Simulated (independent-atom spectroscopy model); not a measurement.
# Nb₂SiNi₃: electron backscattering and penetration

Material: Nb₂SiNi₃, density 8.178 g/cm³ (from a DFT-relaxed cell). Monte Carlo simulation with 6000 electron tracks, free-atom Dirac elastic cross sections and the Joy-Luo stopping power; no straggling, secondaries or channelling.

Beam tilt 0° from the normal.

```
beam (keV)  backscatter coefficient  mean exit energy / beam energy  depth holding 99 % of tracks (nm)  median deposition depth (nm)  radius holding 90 % of exits (nm)
         3                     0.31                            0.69                                 55                            17                                 28
        10                     0.31                            0.71                                350                           110                                190
        20                     0.31                            0.70                               1100                           350                                620
```

Run: 1.3 s of CPU time on 1 thread of Intel(R) Xeon(R) Processor @ 2.60GHz (shared host), peak memory 0.87 GiB.
